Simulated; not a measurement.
PbI₂ (CdI2 type, space group No. 164) at seven volumes, the unnamed program at the PBE+D3(BJ) level (PAW), shape and atoms relaxed at each. One row is withheld.

```tsv
V (Å³/atom)	P (GPa)	gap on the k-mesh (eV)
38.070	1.83	2.00
39.325	1.07	2.06
40.580	0.47	2.12
41.835	0.00	2.18
43.090	-0.37	2.24
44.345	-0.59	2.31
45.600	?	?
```

**Question.** Fit the shown pressures and predict the withheld one.

**Answer.** P = (3/2)B₀(x^(7/2) − x^(5/2))[1 + (3/4)(B′ − 4)(x − 1)] with x = (V₀/V)^(2/3). Least squares on the six rows gives V₀ = 41.841 Å³/atom, B₀ = 13.3 GPa, B′ = 8.28. At V = 45.600, x = 0.9443 and P = -0.79 GPa. The run itself gave -0.76 GPa.

**Question.** Do the same for the gap.

**Answer.** A parabola in y = ln(V/V₀) gives E_g = 2.18 + (2.1)y + (2)y² eV; at y = 0.0860 that is 2.37 eV. The run gave 2.38 eV.

Space group P-3m1 (CdI2 type). The PBE+D3(BJ) relaxation kept the symmetry of its start; of distortions, only those at the zone centre were tested. Scalar-relativistic: spin–orbit coupling is off unless named, which matters more the heavier the elements.

Potentials: the later of the program's two PAW sets.
